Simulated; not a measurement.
Relaxed-ion elastic tensor of Cr₃GeN (anti-perovskite, Pm-3m) in GPa (Voigt order), the unnamed program at the PBEsol level (PAW); density 7.50 g/cm³, 10.74 Å³ per atom.

```
 542   129   129   0.0   0.0   0.0
 129   542   129   0.0   0.0   0.0
 129   129   542   0.0   0.0   0.0
 0.0   0.0   0.0  74.6   0.0   0.0
 0.0   0.0   0.0   0.0  74.6   0.0
 0.0   0.0   0.0   0.0   0.0  74.6
```

Problem. Is the crystal mechanically stable?

Solution. Yes: the smallest eigenvalue of C is 74.6 GPa.

Problem. Work out the Voigt, Reuss and Hill averages.

Solution. K_V = 266, K_R = 266, K_H = 266; G_V = 127, G_R = 100, G_H = 114 GPa.

Problem. Give Young's modulus, Poisson's ratio, Pugh's ratio and the universal anisotropy index.

Solution. E = 9KG/(3K + G) = 299 GPa; ν = 0.31; K/G = 2.34 (ductile by the Pugh limit of 1.75); A_U = 5G_V/G_R + K_V/K_R − 6 = 1.35.

Problem. Estimate the sound speeds and the Debye temperature.

Solution. v_l = √((K + 4G/3)/ρ) = 7470 m/s, v_t = √(G/ρ) = 3890 m/s, mean 4360 m/s; Θ = (h/k)(3n/4πV)^(1/3) v_m = 588 K.

Problem. Give the Zener ratio and Young's modulus along [100], [110] and [111].

Solution. A = 2C44/(C11 − C12) = 0.36; 1/E = S11 − 2(S11 − S12 − S44/2)Γ with Γ = 0, 1/4, 1/3 gives 492, 240, 205 GPa.

Problem. Solve the Christoffel equation for the three sound speeds along [100], [110], [111].

Solution. Eigenvalues of C_ijkl n_j n_l equal ρv². In km/s, slowest first: [100] 3.15, 3.15, 8.50; [110] 3.15, 5.25, 7.39; [111] 4.65, 4.65, 6.98.

The cell is a constructed one: a structure type filled with these elements; neither database checked (COD, Materials Project) lists it. COD files the formula under space group No. 113. Its standing as an ambient phase is unchecked. The PBEsol relaxation kept the symmetry of its start. At this level the phase is dynamically unstable (imaginary phonons). The workflow began spin-polarised and lost its moments. As this level gives no gap, shear constants depend on the k-mesh and smearing (Fermi–Dirac, 0.1 eV here). On the denser mesh and wider smearing of the elastic run this cell carries a stress of 0.4 GPa.

Potentials: the earlier of the program's two PAW sets. The files were generated under PBE; for other functionals the program regenerates the frozen cores, and for LDA and PBEsol the local potential too.
